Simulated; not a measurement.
ZnS (rock salt, space group No. 225) at seven volumes, plane-wave PAW HSE06, scaled uniformly. One row is withheld.

```tsv
V (Å³/atom)	P (GPa)
14.894	11.08
15.385	6.78
15.876	3.13
16.367	0.02
16.858	?
17.349	-4.88
17.840	-6.79
```

Problem. Fit the shown pressures and predict the withheld one.

Solution. P = (3/2)B₀(x^(7/2) − x^(5/2))[1 + (3/4)(B′ − 4)(x − 1)] with x = (V₀/V)^(2/3). Least squares on the six rows gives V₀ = 16.371 Å³/atom, B₀ = 95.3 GPa, B′ = 4.37. At V = 16.858, x = 0.9806 and P = -2.62 GPa. The run itself gave -2.62 GPa.

Space group Fm-3m (rock salt). This is a known high-pressure phase of the composition, computed here at zero pressure and temperature. The cell was relaxed with HSE06 under the symmetry of its start; its stability against distortions is not shown here.

Potentials: the later of the program's two PAW sets.
